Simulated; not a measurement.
The following input was run with an electronic-structure code.

```yaml
crystal:
  lattice:
    - [4.245874466, -0.0052050614, -0.00127921]
    - [-0.0052050614, 4.2737965327, 0.0014556528]
    - [-0.00127921, 0.0014556528, 4.2355084538]
  atoms:
    - { symbol: Li, position: [-0.0030446134, -0.0107955691, -0.0021037984] }
    - { symbol: Mg, position: [0.5308201935, 0.5253793355, -0.0374308359] }
    - { symbol: Mg, position: [0.491741231, -0.0081952923, 0.5287549345] }
    - { symbol: Mg, position: [-0.019516811, 0.4936115259, 0.5107796999] }
basis:
  ecutwfc: 420
kpoints:
  mp_grid: { grid: [10, 10, 10] }
hamiltonian:
  xc: pbe
scf:
  occupations: { method: gaussian, width: 0.1 }
output:
  forces: true
  stress: true
  eigenvalues: true
  populations: true
```

It can be run as
```bash
dft run input.yaml --threads 1 --pin off --backend cpu --events-out ev --progress --plain --runs-dir out  # memory cap (--max-ram) not shown
```

Computed with an electronic-structure code, DFT PBE, scalar-relativistic, plane waves, PAW.

Part of what the program printed, abridged (final results; tables in files aren't shown):

```
SCF 1 converged in 6 iterations: F = -5975.747422 eV  dr2 = 3.24e-8
SCF converged after 6 iterations
Free energy (F): -5975.747422 eV
Harris-Foulkes:  -5975.747422 eV  (|F-HF|=5.58e-8)
Internal energy: -5975.739451 eV  (E = F + TS)
E sigma→0 (E₀):  -5975.743437 eV
Entropy (-TS):   -0.007971 eV (-1.993 meV/atom)
Fermi energy:    5.648652 eV
--- Per-component energies (eV) ---
  E_band       = -1144.928876
  E_kinetic    = 249.245826
  E_local      = -5061.213919  (includes V_loc(G=0)·N_el)
  E_nonlocal   = 254.264387
  E_hartree    = 1816.585044
  E_xc         = -97.351149
  E_vxc        = -125.657416  (∫ρ·V_xc dr)
  E_paw        = -897.370541  (= ΣΔE_a)
  E_vpaw       = -94.743783  (= ΣTr[D̂ρ^β])
  E_aug_tail   = 0.000004  (compensation charges beyond the density's cutoff)
  E_ewald      = -2239.899103
  E_smearing   = -0.007971  (= −TS)
--- Forces (eV/Å), atoms counted from 1 ---
  atom   1  Li     0.12397352     0.20950613     0.17713896
  atom   2  Mg    -0.72604391    -0.58265796     1.25547241
  atom   3  Mg    -0.08990758     0.42161235    -0.83112321
  atom   4  Mg     0.69196925    -0.04846666    -0.60150326
--- Stress (GPa, compression-positive) ---
        6.107965       0.046861      -0.833361
        0.046861       6.447891      -0.796538
       -0.833360      -0.796538       6.465854
  P = ⅓ Tr σ = 6.3406 GPa (63.406 kbar)
--- Band table (eV; the first three rows and the last of 504) ---
  k-point 0: bands = ["-70.1336", "-70.1234", "-70.1230", "-40.4640", "-36.9219", "-36.9096", "-36.8976", "-36.8778", "-36.8723", "-36.8705", "-36.8598", "-36.8582", "-36.8566", "-1.1971", "5.7779", "5.8838", "5.9602", "7.2771", "7.3847", "7.6949", "12.9323"]
  k-point 1: bands = ["-70.1335", "-70.1236", "-70.1230", "-40.4640", "-36.9214", "-36.9092", "-36.8969", "-36.8783", "-36.8725", "-36.8702", "-36.8607", "-36.8584", "-36.8569", "-1.1193", "5.0956", "5.8540", "5.9598", "7.3563", "7.6145", "8.4890", "11.9111"]
  k-point 2: bands = ["-70.1331", "-70.1239", "-70.1230", "-40.4640", "-36.9202", "-36.9081", "-36.8949", "-36.8795", "-36.8731", "-36.8695", "-36.8630", "-36.8589", "-36.8576", "-0.8881", "3.8902", "6.0756", "6.1814", "7.5720", "7.7106", "10.0870", "10.6622"]
  k-point 503: bands = ["-70.1301", "-70.1253", "-70.1245", "-40.4637", "-36.9322", "-36.9059", "-36.9001", "-36.8924", "-36.8639", "-36.8608", "-36.8589", "-36.8573", "-36.8565", "3.6604", "4.1609", "4.2065", "4.2981", "4.8804", "4.9472", "5.1069", "7.0458"]
--- Löwdin populations: 4 sites ---
  site symbol q [e]
     0     Li      3.1599
     1     Mg      9.4027
     2     Mg      9.4012
     3     Mg      9.4025
  spilling = 0.049506 (of n_electrons = 33.000000)
```

The calculation finished and met its thresholds.

Time and hardware: the PBE single point behind this (4 atoms in its input) needed 43 s of wall time on one thread (processor not recorded). The program was a development build.
